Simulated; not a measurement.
FSi2:
```
CELL_PARAMETERS angstrom
      3.86731     0.00000     0.00000
     -1.93365     3.34919     0.00000
      0.00000     0.00000    40.00000
ATOMIC_POSITIONS crystal
  Si 0.66667 0.33333 0.45196
  Si 0.00000 0.00000 0.47066
  Si 0.00000 0.00000 0.52934
  Si 0.33333 0.66667 0.54804
  F  0.66667 0.33333 0.41188
  F  0.33333 0.66667 0.58812
```
Free-standing layer in the xy plane with vacuum along z and no interaction between images.

Relaxed with r²SCAN+D4. Special points in fractions of this cell's reciprocal vectors: Γ (0.000, 0.000, 0.000); M (0.500, 0.000, 0.000); K (0.333, 0.333, 0.000).

**Question.** List the band energies nearest the valence-band maximum at these points for plane-wave PAW r²SCAN+D4.

**Answer.** In eV from the valence-band maximum; about four levels below and three above (degenerate sets whole), none deeper than 8.9 eV; points with the same levels are listed once.

```tsv
k	below	above
Γ	-0.79 -0.79 0.00 0.00	1.61 1.83 3.70 3.70
M	-5.16 -2.29 -2.14 -1.25	1.30 1.98 2.49
K	-5.11 -3.44 -3.44 -1.88	3.06 3.06 4.91
```

Space group P-3m1 (diamond (111) sheet of 2 bilayers). The layer was typed in or built on a layer type; whether it exists free-standing was not checked. The r²SCAN+D4 relaxation kept the symmetry of its start; whether a distortion lowers the energy is not shown.

Potentials: the later of the program's two PAW sets.
